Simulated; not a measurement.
Input file for the program:

Input:
```yaml
crystal:
  lattice:
    - [6.2953514045, 0.0, 0.0]
    - [0.0, 6.2953514045, 0.0]
    - [0.0, 0.0, 6.2953514045]
  atoms:
    - { symbol: Ge, position: [0.1214713334, 0.8785286666, 0.3785286666] }
    - { symbol: Ge, position: [0.3785286666, 0.1214713334, 0.8785286666] }
    - { symbol: Ge, position: [0.6214713334, 0.6214713334, 0.6214713334] }
    - { symbol: Ge, position: [0.8785286666, 0.3785286666, 0.1214713334] }
    - { symbol: Te, position: [0.876844892, 0.123155108, 0.623155108] }
    - { symbol: Te, position: [0.623155108, 0.876844892, 0.123155108] }
    - { symbol: Te, position: [0.376844892, 0.376844892, 0.376844892] }
    - { symbol: Te, position: [0.123155108, 0.623155108, 0.876844892] }
    - { symbol: Pt, position: [0.5144475092, 0.4855524908, 0.9855524908] }
    - { symbol: Pt, position: [0.9855524908, 0.5144475092, 0.4855524908] }
    - { symbol: Pt, position: [0.0144475092, 0.0144475092, 0.0144475092] }
    - { symbol: Pt, position: [0.4855524908, 0.9855524908, 0.5144475092] }
kpoints:
  mp_grid: { grid: [5, 5, 5] }
  band_path:
    path:
      - [[0.0, 0.0, 0.0], [0.0, 0.5, 0.0], [0.5, 0.5, 0.0], [0.0, 0.0, 0.0], [0.5, 0.5, 0.5], [0.0, 0.5, 0.0]]  # Γ-X-M-Γ-R-X
      - [[0.5, 0.5, 0.5], [0.5, 0.5, 0.0], [0.5, 0.0, 0.0]]  # R-M-X_1
      - [VBM, CBM]
    npoints: 16
hamiltonian:
  xc: r2scan
  pseudopotentials: { paw: { folder: ./paw }, kind: paw }
scf:
  n_extra_bands: 24
  convergence: { dr2_threshold: 0.0000000001 }
  occupations: { method: fixed }
checkpoint: { write: static.run }
output:
  forces: true
  stress: true
  eigenvalues: true
  cutoff_correction: 700 eV
  dos:
    e_range: [-15.0, 12.0]
    de: 0.05
    nscf_kmesh: { grid: [7, 7, 7] }
    projected: { site_lists: { cell: [Ge, Pt, Te] } }
```

Output (shortened):

```
Pseudopotential: Ge, paw, valence charge 14
Pseudopotential: Te, paw, valence charge 16
Pseudopotential: Pt, paw, valence charge 18
Functional definition: r2SCAN
Crystal: 12 atoms, lattice volume = 249.494 Å³
Basis set: ecut = 500 eV, 6355 PW (Γ), exchange–correlation on 192×192×192 points (64 copies of the dense FFT grid, shifted against one another)
Bands: 120, of which v1, the nominal top of the filled ones, is band 96 counted from 1 (95 counted from 0)
Symmetry: 12 space group operations
Space group: P213 (ITA 198), of the structure as read, at distance tolerance 6.3e-5 Å
k-points: 11 of 125 (time reversal used)
SCF iter   1: F=—  HF=-95353.210129 eV  |F-HF|=—  |Δ(HF+E_count)|=         —  Δρ=8.17e-2  dr2=2.17e1  dr2_τ=1.18e0  ethr=3.10e-3  ⟨swp⟩=5.0  Hψ=4143  notcnv=0  defer=223
preconditioner: auto → Resta (q_TF=auto, 2.612 Å⁻¹)
SCF iter   2: F=—  HF=-95349.891700 eV  |F-HF|=—  |Δ(HF+E_count)|=    3.32e0  Δρ=2.40e-2  dr2=1.33e0  dr2_τ=1.21e0  ethr=3.10e-3  ⟨swp⟩=3.0  Hψ=2610  notcnv=0  defer=240
SCF iter   3: F=—  HF=-95349.926533 eV  |F-HF|=—  |Δ(HF+E_count)|=   3.48e-2  Δρ=1.51e-2  dr2=4.08e-1  dr2_τ=1.26e-2  ethr=6.94e-4  ⟨swp⟩=2.0  Hψ=1542  notcnv=0  defer=240
SCF iter   4: F=—  HF=-95349.988015 eV  |F-HF|=—  |Δ(HF+E_count)|=   6.15e-2  Δρ=2.74e-3  dr2=1.73e-2  dr2_τ=7.08e-4  ethr=2.12e-4  ⟨swp⟩=2.0  Hψ=1532  notcnv=0  defer=240
SCF iter   5: F=—  HF=-95349.989924 eV  |F-HF|=—  |Δ(HF+E_count)|=   1.91e-3  Δρ=9.39e-4  dr2=2.61e-3  dr2_τ=7.05e-5  ethr=8.99e-6  ⟨swp⟩=2.0  Hψ=1795  notcnv=0  defer=241
SCF iter   6: F=—  HF=-95349.990376 eV  |F-HF|=—  |Δ(HF+E_count)|=   4.53e-4  Δρ=2.70e-4  dr2=2.41e-4  dr2_τ=8.77e-6  ethr=1.36e-6  ⟨swp⟩=2.0  Hψ=1795  notcnv=0  defer=241
SCF iter   7: F=—  HF=-95349.990487 eV  |F-HF|=—  |Δ(HF+E_count)|=   1.11e-4  Δρ=9.01e-5  dr2=2.21e-5  dr2_τ=5.89e-7  ethr=1.26e-7  ⟨swp⟩=2.0  Hψ=1552  notcnv=0  defer=223
SCF iter   8: F=—  HF=-95349.990493 eV  |F-HF|=—  |Δ(HF+E_count)|=   5.86e-6  Δρ=2.25e-5  dr2=1.42e-6  dr2_τ=9.22e-8  ethr=1.15e-8  ⟨swp⟩=2.0  Hψ=1765  notcnv=0  defer=208
SCF iter  12: F=-95349.990407 eV  HF=-95349.990407 eV  |F-HF|=0.00e0  |Δ(HF+E_count)|=  1.75e-10  Δρ=8.23e-8  dr2=1.55e-11  dr2_τ=1.05e-12  ethr=1.00e-12  ⟨swp⟩=15.5  Hψ=7986  notcnv=0
SCF 1 converged in 12 iterations: F = -95349.990407 eV  dr2 = 1.55e-11
NSCF: frozen V_eff on 24 k-points
NSCF: frozen V_eff on 24 k-points
NSCF: frozen V_eff on 24 k-points
NSCF: frozen V_eff on 24 k-points
NSCF: frozen V_eff on 5 k-points
NSCF: frozen V_eff on 17 k-points
NSCF: frozen V_eff on 24 k-points
NSCF: frozen V_eff on 1 k-points
NSCF: frozen V_eff on 21 k-points
NSCF: frozen V_eff on 24 k-points
NSCF: frozen V_eff on 1 k-points
NSCF: frozen V_eff on 24 k-points
NSCF: frozen V_eff on 6 k-points
NSCF: frozen V_eff on 20 k-points
NSCF: frozen V_eff on 20 k-points
NSCF: frozen V_eff on 5 k-points
NSCF: frozen V_eff on 17 k-points
NSCF: frozen V_eff on 5 k-points
NSCF: frozen V_eff on 131 k-points
NSCF: frozen V_eff on 24 k-points
SCF converged after 12 iterations
Free energy (F): -95349.990407 eV
Harris-Foulkes:  -95349.990407 eV  (|F-HF|=0.00e0)
Internal energy: -95349.990407 eV  (E = F + TS)
E sigma→0 (E₀):  -95349.990407 eV
Estimated correction to a cutoff of 700 eV: -0.014429 eV
Fermi energy:    13.722225 eV
--- Per-component energies (eV) ---
  E_band       = -2395.476538
  E_kinetic    = 3447.249458
  E_local      = -21255.138106  (includes V_loc(G=0)·N_el)
  E_nonlocal   = 1951.016439
  E_hartree    = 9711.811577
  E_xc         = -1602.198126
  E_vxc        = -1915.587765  (∫ρ·V_xc dr)
  E_paw        = -64926.005111  (= ΣΔE_a)
  E_vpaw       = -4167.177059  (= ΣTr[D̂ρ^β])
  E_aug_tail   = 0.002977  (compensation charges beyond the density's cutoff)
  E_vtau       = 120.534358  (kinetic-family band-sum trace: ∫τ·v_τ [+ j·A + Jᵃ·Aᵃ] dr)
  E_ewald      = -22672.599499
  E_core_change = -4.130016  (= ΣΔE_core)
  E_smearing   =  0.000000  (= −TS)
  E_closure    = 0.000000  (closes the sum)
  Σ components = -95349.990407   (vs F -95349.990407, Δ=0.00e0)
  [band-id]    e_kinetic+e_local+e_nonlocal+2·e_hartree+e_vxc+e_vpaw+e_augmentation_tail+e_vtau = -2395.476545   (vs E_band -2395.476538, Δ=-6.78e-6)
--- Forces (eV/Å), atoms counted from 1 ---
  atom   1  Ge    -0.00244687     0.00244687     0.00244687
  atom   2  Ge     0.00244687    -0.00244687     0.00244687
  atom   3  Ge    -0.00244687    -0.00244687    -0.00244687
  atom   4  Ge     0.00244687     0.00244687    -0.00244687
  atom   5  Te     0.00014250    -0.00014250    -0.00014250
  atom   6  Te    -0.00014250     0.00014250    -0.00014250
  atom   7  Te     0.00014250     0.00014250     0.00014250
  atom   8  Te    -0.00014250    -0.00014250     0.00014250
  atom   9  Pt     0.00019677    -0.00019677    -0.00019677
  atom  10  Pt    -0.00019677     0.00019677    -0.00019677
  atom  11  Pt     0.00019677     0.00019677     0.00019677
  atom  12  Pt    -0.00019677    -0.00019677     0.00019677
  max |Σ_I F_I| component: 5.32e-17 eV/Å
--- Stress (GPa, compression-positive) ---
        0.000832       0.000000       0.000000
        0.000000       0.000832       0.000000
        0.000000       0.000000       0.000832
  P = ⅓ Tr σ = 0.0008 GPa (0.008 kbar)
--- Band table (eV; the first three rows and the last of 11) ---
  k-point 0: bands = ["-87.2116", "-87.2116", "-87.2116", "-87.2116", "-40.7871", "-40.7871", "-40.7871", "-40.7865", "-40.7865", "-40.7863", "-40.7863", "-40.7863", "-40.6471", "-40.6469", "-40.6469", "-40.6469", "-24.3324", "-24.3324", "-24.3324", …
  k-point 1: bands = ["-87.2116", "-87.2116", "-87.2116", "-87.2116", "-40.7871", "-40.7871", "-40.7869", "-40.7865", "-40.7864", "-40.7863", "-40.7863", "-40.7863", "-40.6470", "-40.6470", "-40.6469", "-40.6469", "-24.3326", "-24.3325", "-24.3324", …
  k-point 2: bands = ["-87.2116", "-87.2116", "-87.2116", "-87.2116", "-40.7871", "-40.7870", "-40.7867", "-40.7866", "-40.7864", "-40.7864", "-40.7864", "-40.7863", "-40.6470", "-40.6470", "-40.6469", "-40.6469", "-24.3327", "-24.3326", "-24.3322", …
  k-point 10: bands = ["-87.2116", "-87.2116", "-87.2116", "-87.2116", "-40.7870", "-40.7870", "-40.7869", "-40.7869", "-40.7863", "-40.7863", "-40.7863", "-40.7862", "-40.6470", "-40.6470", "-40.6470", "-40.6470", "-24.3327", "-24.3327", "-24.3317", …
```

Cost: very roughly 16 core-minutes on shared cores.

Space group P2_13. The workflow started from a Materials Project entry (that database holds measured and hypothetical structures alike); the Crystallography Open Database copy checked does not list it. Its standing as an ambient phase is unchecked. The cell was relaxed with r²SCAN under the symmetry of its start; whether a distortion lowers the energy is not shown. No spin polarisation was allowed. Scalar-relativistic: spin–orbit coupling is off unless named, which matters more the heavier the elements.

Potentials: the earlier of the program's two PAW sets. The files were generated under PBE; for other functionals the program regenerates the frozen cores, and for LDA and PBEsol the local potential too.

The program is a plane-wave DFT code.
